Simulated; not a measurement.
InP:
```
CELL_PARAMETERS angstrom
      4.15257     0.00000     0.00000
     -2.07628     3.59623     0.00000
      0.00000     0.00000    13.59703
ATOMIC_POSITIONS crystal
  In 0.66667 0.33333 0.00000
  P  0.66667 0.33333 0.18771
  In 0.00000 0.00000 0.25012
  P  0.00000 0.00000 0.43717
  In 0.33333 0.66667 0.50000
  P  0.33333 0.66667 0.68771
  In 0.00000 0.00000 0.75012
  P  0.00000 0.00000 0.93717
```

Relaxed with PBEsol. Special points in fractions of this cell's reciprocal vectors: Γ (0.000, 0.000, 0.000); M (0.500, 0.000, 0.000); K (0.333, 0.333, 0.000); A (0.000, 0.000, 0.500); L (0.500, 0.000, 0.500); H (0.333, 0.333, 0.500).

Task: List the band energies nearest the valence-band maximum at these points for PBEsol with spin–orbit coupling in a plane-wave PAW code.

Result: In eV from the valence-band maximum; about four levels below and three above (degenerate sets whole), none deeper than 8.9 eV; points with the same levels are listed once.

```
k                          below                above
-  -----------------------------  -------------------
Γ          -0.03 -0.03 0.00 0.00  0.57 0.57 1.22 1.22
M        -1.31 -1.31 -1.02 -1.02  1.40 1.40 1.50 1.50
K  -2.00 -2.00 -1.94 -1.48 -1.48  2.46 2.46 3.05 3.05
A        -0.18 -0.18 -0.18 -0.18  1.33 1.33 1.33 1.33
L        -1.28 -1.28 -1.28 -1.28  1.79 1.79 1.79 1.79
H        -1.82 -1.82 -1.80 -1.80  2.43 2.43 2.45 2.45
```

Space group P6_3mc. The start of the workflow was typed in or built on a structure type; the Crystallography Open Database copy checked does not list it. It is not the phase usual at ambient conditions (space group No. 216). The PBEsol relaxation kept the symmetry of its start; its stability against distortions is not shown here.

Potentials: the earlier of the program's two PAW sets. The files were generated under PBE; for other functionals the program regenerates the frozen cores, and for LDA and PBEsol the local potential too.
